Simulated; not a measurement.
# Frozen normal mode in HfO₂

Method: DFT LDA, scalar-relativistic, plane waves, PAW. Cutoff 420 eV, Γ-centred 6×6×8 k-points, Gaussian smearing of 0.05 eV. Spin–orbit coupling is left out, which matters for the heavy elements here. No spin polarisation. Energies are free energies at this smearing, counted from the undisturbed cell; pressure is positive in compression.

Reference structure (relaxed at this level; this rutile-type form isn't the usual structure):

```
Hf O
1.0
     4.78890    0.00000    0.00000
     0.00000    4.78890    0.00000
     0.00000    0.00000    3.18582
Hf O
2 4
Cartesian
  0.0000 0.0000 0.0000
  2.3944 2.3944 1.5929
  0.9344 3.8545 1.5929
  1.4601 1.4601 0.0000
  3.3288 3.3288 0.0000
  3.8545 0.9344 1.5929
```

A zone-centre mode of this cell is frozen in: each atom moves by x times its row below, so x is the largest displacement.
```
atom ux uy uz
 Hf1  0.000  0.000  -0.074
 Hf2  0.000  0.000   0.074
  O3  0.000  0.000   1.000
  O4  0.000  0.000  -1.000
  O5  0.000  0.000  -1.000
  O6  0.000  0.000   1.000
```

| x (Å) | ΔE (meV/cell) | force along the mode (eV/Å) | pressure (GPa) | gap on the mesh (eV) |
| --- | --- | --- | --- | --- |
| -0.3000 | 2115.2 | 15.15 | 17.4 | 3.82 |
| -0.1500 | 498.6 | ? | ? | 4.11 |
| 0.0000 | 0.0 | 0.00 | 0.0 | 3.88 |
| 0.0375 | 30.6 | -1.63 | 0.3 | 3.91 |
| 0.0750 | 122.7 | -3.29 | 1.1 | 3.99 |
| 0.1125 | 278.0 | -5.00 | 2.4 | 4.12 |
| 0.1875 | 788.0 | -8.67 | 6.7 | 4.04 |
| 0.2250 | 1150.4 | ? | ? | 3.99 |
| 0.2625 | 1590.9 | -12.84 | 13.3 | 3.96 |

By symmetry 0.3000 repeats -0.3000, -0.2250 repeats 0.2250, 0.1500 repeats -0.1500, -0.0750 repeats 0.0750 in energy, with the opposite slope along the path.

Problem. Give the withheld values.

Solution. force along the mode (eV/Å) at x (Å) = -0.1500: 6.78; pressure (GPa) at x (Å) = -0.1500: 4.3; force along the mode (eV/Å) at x (Å) = 0.2250: -10.68; pressure (GPa) at x (Å) = 0.2250: 9.7.

Run times: 9 of the runs behind this (LDA single point; inputs of 6 atoms) needed 4.9 to 6.8 s of wall time each (median 5 s), on 1 to 2 threads of virtual AMD Turin (Zen 5). Launch command of the longest: `dft run input.yaml --threads 2 --pin off --max-ram 5120MiB --backend cpu --events-out ev --progress --plain --runs-dir out`. The hosts were shared with other jobs. The program was a development build.
